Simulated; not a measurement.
A: SiS$_{2}$ (SiS2 type, space group Ibam), a = 6.3659 Å, b = 11.1133 Å, c = 5.5925 Å, α = β = γ = 90.00°
B: TiO₂ (rutile), a = b = 4.643 Å, c = 2.964 Å, α = β = γ = 90.00°
C: Al2Cu (Al2Cu type, space group I4/mcm), a = 6.059 Å, b = 6.059 Å, c = 4.874 Å, α = 90.00°, β = 90.00°, γ = 90.00°
D: Te (trigonal-Te type, space group P3_121), a = b = 4.5182 Å, c = 5.9555 Å, α = β = 90.00°, γ = 120.00°

Scan: energy against volume (even scaling of the relaxed cell, symmetry kept). All come from one method, each on a k mesh of its own. Al2Cu is run without spin polarisation. All were relaxed with their symmetry unable to fall. Spin-orbit coupling is left out. SiS2 has its known structure of chains, but the relaxed cell is far too wide between them, since PBE lacks the dispersion forces that hold the chains together; its modulus is that of this swollen cell. TiO2 is run without spin polarisation.

**Question.** Order them by bulk modulus at fixed cell shape (fitted) (lowest first) at the level PBE (plane waves to 420 eV, PAW, scalar-relativistic).

**Answer.** A (11.3 GPa), D (23.3 GPa), C (100 GPa), B (213 GPa)

(Under strain, the slope of the energy per volume gives the stress and its curvature an elastic modulus.)
